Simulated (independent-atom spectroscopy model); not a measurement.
Simulated ion backscattering from a thin film (Rutherford cross sections with L'Ecuyer screening, mean atomic weights, no energy loss or resonances); ideal resolution, and atoms about as light as the ion give no peak. Conditions: 0.3 MeV ¹H ions, scattering angle 170°.

Q: Which composition gives this spectrum?

```
energy (keV)  relative intensity
       283.3                32.9
       293.9               100.0
```

In this model the signal per atom, relative to the largest, is 0.164 for the peak at 283.3, 1.00 for the peak at 293.9.

A. Ga₂Pt
B. Ga₃Pt₂
C. GaPt
D. GaPt₃

A: A. Assignments: 283.3 Ga, 293.9 Pt. Intensity over signal per atom gives Ga 32.9/0.164 ≈ 200, Pt 100.0/1.00 ≈ 100, in the ratio 2 : 1.
